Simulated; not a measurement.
SnCH$_{3}$:
```
CELL_PARAMETERS angstrom
      4.63830     0.00000     0.00000
     -2.31915     4.01689     0.00000
      0.00000     0.00000    38.00000
ATOMIC_POSITIONS crystal
  Sn 0.33333 0.66667 0.48833
  Sn 0.66667 0.33333 0.51144
  C  0.33333 0.66667 0.43104
  H  0.58828 0.79414 0.42133
  H  0.20586 0.79414 0.42133
  H  0.20586 0.41172 0.42133
  C  0.66667 0.33333 0.56893
  H  0.92137 0.46068 0.57867
  H  0.53932 0.46068 0.57867
  H  0.53932 0.07863 0.57867
```
The layer is periodic in x and y and isolated along z.

Relaxed with r²SCAN+D4. Independent particles, no excitons; A = (ω/c) L ε₂ for a thin sheet at normal incidence, 0.1 eV broadening.

Tabulate the absorbance from plane-wave PAW r²SCAN+D4.



```csv
E (eV),A xx (%)
0.2,0.0
0.4,0.0
0.6,0.2
0.8,2.5
1.0,2.5
1.2,2.4
1.4,2.4
1.6,2.4
1.8,2.6
2.0,2.8
2.2,3.3
2.4,4.4
2.6,7.3
2.8,15.6
3.0,26.0
3.2,13.9
3.4,9.7
3.6,11.1
3.8,8.9
4.0,7.0
4.2,5.8
4.4,5.0
4.6,4.4
4.8,3.8
5.0,3.2
5.2,2.8
5.4,2.6
5.6,2.4
5.8,2.6
6.0,2.6
6.2,3.0
6.4,3.4
6.6,4.3
6.8,5.2
7.0,6.1
7.2,6.7
7.4,4.1
7.6,5.2
7.8,6.4
8.0,5.6
```

Space group P3m1 (capped honeycomb (chair)-type). The layer was typed in or built on a layer type; whether it exists free-standing was not checked. Symmetry was held in the r²SCAN+D4 relaxation; its stability against distortions is not shown here. Spin–orbit coupling is left out wherever it is not named.

Potentials: the later of the program's two PAW sets.
